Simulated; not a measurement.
## Mg₂Cr₃InS₈ — coordination and ³³S quadrupole coupling

Cell: a Materials Project structure (computed, not necessarily an observed phase).

Space group R-3m:H (No. 166); a = 7.3027, c = 18.1971 Å, γ = 120.00°.

| site | Wyckoff | site symmetry | x | y | z |
| --- | --- | --- | --- | --- | --- |
| Mg | 6c | 3m | 0.0000 | 0.0000 | 0.8750 |
| Cr | 9e | .2/m | 0.1667 | 0.3333 | 0.3333 |
| In | 3b | -3m | 0.0000 | 0.0000 | 0.5000 |
| S7 | 6c | 3m | 0.0000 | 0.0000 | 0.7365 |
| S8 | 18h | .m | 0.8445 | 0.6891 | 0.4058 |

One atom of each set is listed; the run and its k-mesh use a cell of 14 atoms with edges of 7.39, 7.39, 7.39 Å.

Computed with an electronic-structure code: DFT, PBE, plane waves and PAW, scalar-relativistic, collinear spin, 420 eV cutoff, Γ-centred 5×5×5 k-points, Fermi–Dirac smearing 0.02 eV. Start moments as typed (μB): 3 on each Cr, none on the rest.

Q(³³S) = -69.40 mb.

Q: Order the S environments from the weakest to the strongest quadrupole coupling.
A. S8: 2 Cr at 2.43 Å, 1 Mg at 2.44 Å, 1 In at 2.61 Å
B. S7: 3 Cr at 2.46 Å, 1 Mg at 2.52 Å

A: B (0.128 MHz, η = 0.00), A (2.97 MHz, η = 0.37).

An axis of threefold or higher order runs through S7, so V_zz lies along it and η is zero. Like point charges on the first shell alone (each adding as 1/d³) would give the same order.

Without spin–orbit coupling (the program notes it for In) the gradients can shift by some per cent, and by up to a factor of two, as the program warns. With a gap of 0.7 eV on this mesh, small gradients can still move by 0.1 × 10²¹ V/m² or more as the k-mesh gets denser. All moments are parallel here, as the start or the cell imposes; many such compounds order antiparallel, where fields and spin densities carried over to other atoms largely cancel. The magnetic order is the one that the run reached from its start moments, not necessarily the measured one.

The run behind this (14 atoms in its input) needed 1.8 min (wall time) on one thread of Arm Neoverse V2, with a peak memory of 1 GiB. Command: `dft run input.yaml --threads 1 --pin off --max-ram 3072MiB --backend cpu --events-out ev --progress --plain --runs-dir out`. The host was shared with other jobs. The program was a development build.
